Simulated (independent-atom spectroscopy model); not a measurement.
# X-ray reflectivity of Ga₂O₃ / Sn / HfN / BN / SiO₂

Simulated: specular X-ray reflectivity by Parratt recursion with Névot-Croce roughness and Henke factors; no beam divergence or background; θ is the grazing angle of incidence, not 2θ. Photon energy 17479.3 eV; layers from the top.

| layer | density (g/cm³) | thickness (nm) | roughness of its top (nm) |
| --- | --- | --- | --- |
| Ga₂O₃ | 5.46 | 22.2 | 0.99 |
| Sn | 7.13 | 13.6 | 0.39 |
| HfN | 13.44 | 55.1 | 0.88 |
| BN | 2.03 | 7.24 | 0.27 |
| SiO₂ | 2.2 | substrate | 0.6 |

(θ (°), log₁₀ R): (0.060, -0.02), (0.070, -0.02), (0.080, -0.02), (0.090, -0.03), (0.100, -0.03), (0.110, -0.04), (0.120, -0.05), (0.130, -0.06), (0.140, -0.09), (0.150, -0.17), (0.160, -1.17), (0.170, -0.30), (0.180, -0.47), (0.190, -0.70), (0.200, -0.39), (0.210, -0.67), (0.220, -0.77), (0.230, -0.75), (0.240, -1.04), (0.250, -1.80), (0.260, -1.93), (0.270, -1.66), (0.280, -1.65), (0.290, -2.26), (0.300, -2.67), (0.310, -2.22), (0.320, -1.98), (0.330, -1.96), (0.340, -2.90), (0.350, -2.74), (0.360, -2.40), (0.370, -2.95), (0.380, -2.22), (0.390, -3.17), (0.400, -3.23), (0.410, -3.19), (0.420, -2.60), (0.430, -4.16), (0.440, -2.81), (0.450, -3.18), (0.460, -3.40), (0.470, -3.28), (0.480, -2.70), (0.490, -4.11), (0.500, -3.22), (0.510, -3.32), (0.520, -3.36), (0.530, -4.33), (0.540, -3.16), (0.550, -3.69), (0.560, -3.65), (0.570, -4.02), (0.580, -3.29), (0.590, -3.71), (0.600, -3.91), (0.610, -3.52), (0.620, -3.63), (0.630, -4.28), (0.640, -3.61), (0.650, -3.57)

The reflectivity stays below one half from 0.16° on. Away from its ends the grid shows 16 minima deeper than 0.02 in log₁₀ R, and log₁₀ R is -3.6 at 0.65°. Above the critical angle this step would barely resolve the fastest fringes.
